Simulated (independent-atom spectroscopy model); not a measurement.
## LuSnPd: neutron scattering length density

Material: LuSnPd, density 10.666 g/cm³ (from a DFT-relaxed cell). Computed from tabulated neutron scattering lengths and cross sections; absorption goes as the wavelength, and magnetic scattering is left out. The compound holds a resonant absorber, so the scattering length and the 1/v rule are uncertain.

Input settings:

```yaml
task: "neutron"
elements: ["Lu", "Sn", "Pd"]
counts: [1, 1, 1]
density: 10.666   # g/cm^3
wavelength: 2.5   # A
hydrogen: "none present"
```

Wavelength 2.5 Å.

- Scattering length density: 3.11 × 10⁻⁶ Å⁻²
- Critical q: 0.0125 Å⁻¹
- Absorption coefficient: 1.82 cm⁻¹
- Incoherent coefficient: 0.0131 cm⁻¹
- N × coherent cross section (no crystal structure): 0.254 cm⁻¹
- 1/e length, absorption and incoherent: 5.46 mm
- X-ray scattering length density at Cu Kα (rₑNΣf₁, Henke): 72.6 × 10⁻⁶ Å⁻²
